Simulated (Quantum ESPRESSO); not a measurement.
## Quadrupole interaction in CO$_{2}$ (changed cell)

```yaml
crystal:
  lattice:
    - [5.55204, 0.00000, 0.00000]
    - [0.00000, 5.55204, 0.00000]
    - [0.00000, 0.00000, 5.38713]
  atoms:
    - { symbol: C, position: [0.00000, 0.00000, 0.00000] }
    - { symbol: C, position: [0.50000, 0.00000, 0.50000] }
    - { symbol: C, position: [0.50000, 0.50000, 0.00000] }
    - { symbol: C, position: [0.00000, 0.50000, 0.50000] }
    - { symbol: O, position: [0.12422, 0.11884, 0.12489] }
    - { symbol: O, position: [0.87578, 0.88116, 0.87511] }
    - { symbol: O, position: [0.37578, 0.88116, 0.62489] }
    - { symbol: O, position: [0.62422, 0.11884, 0.37511] }
    - { symbol: O, position: [0.62422, 0.38116, 0.87511] }
    - { symbol: O, position: [0.37578, 0.61884, 0.12489] }
    - { symbol: O, position: [0.87578, 0.61884, 0.37511] }
    - { symbol: O, position: [0.12422, 0.38116, 0.62489] }
```
The cell was made here from a computed Materials Project entry: strained by -2 % along the cube axis and by +1 % across it, atoms relaxed (PBE without dispersion, pw.x of a modified build of Quantum ESPRESSO, symmetry kept). The parent is CO2 in Pa-3; whether this form has been observed was not checked. Stability against distortions was not tested.

Convention: |Vzz| is the largest principal value, η_Q = (Vxx − Vyy)/Vzz, |C_Q| = |eQVzz/h|. Cores are frozen. Against all-electron runs on small test molecules, this scheme's |Vzz| missed by +9 % on C, −2 to +6 % on O.

Quadrupole moments taken as inputs (sizes, barn, from the tables of PySCF and pymatgen): ¹⁷O 0.0256.

What do the calculations give at each independent site (field gradients by PBE PAW (JTH datasets; density from pw.x of Quantum ESPRESSO, gradients reconstructed from it by a script), 22.5 Ha, k-mesh 4×4×4 through Γ)?


```
site                            site symmetry  Vzz (a.u.)   η_Q  ∣C_Q∣ (MHz)
------------------------------  -------------  ----------  ----  -----------
C (atoms 1, 2, 3, 4)                       -1      -0.518  0.00            –
O (atoms 5, 6, 7, 8, 9, 10, …)              1       0.724  0.01   4.36 (¹⁷O)
```
